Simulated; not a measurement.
Li2S (anti-fluorite, Fm-3m), a = b = c = 5.654 Å, α = β = γ = 90.00°; the cell used has 3 atoms.

Relaxed with PBEsol.

Problem. Decompose the optical modes at the zone centre into irreducible representations, and say which are infrared and Raman allowed.

Solution. Point group m-3m: Γ_opt = T1u + T2g. Infrared: T1u. Raman: T2g.

Problem. Assign frequencies (DFPT, PBEsol in a plane-wave PAW code; without the LO–TO term).

Solution. T1u 335, T2g 385 cm⁻¹.

Symmetry was held in the PBEsol relaxation; of distortions, only those at the zone centre were tested.

Potentials: the later of the program's two PAW sets.
